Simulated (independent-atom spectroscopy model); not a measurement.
Calculated for a thin film: kinematic factor at the mean atomic weight, Rutherford cross section in the laboratory frame with L'Ecuyer screening, area = atoms × cross section. Energy loss, isotope splitting and nuclear resonances are left out, resolution is ideal, and atoms about as light as the ion give no peak. Conditions: 0.2 MeV ¹H ions, scattering angle 120°.

Question: Which composition gives this spectrum?

```
energy (keV)  relative intensity
       195.7                65.3
       197.1               100.0
```

In this model the signal per atom, relative to the largest, is 0.490 for the peak at 195.7, 1.00 for the peak at 197.1.

A. LaBi₃
B. La₂Bi₃
C. La₄Bi₃
D. La₂Bi

Answer: C. Assignments: 195.7 La, 197.1 Bi. Intensity over signal per atom gives La 65.3/0.490 ≈ 130, Bi 100.0/1.00 ≈ 100, in the ratio 4 : 3.
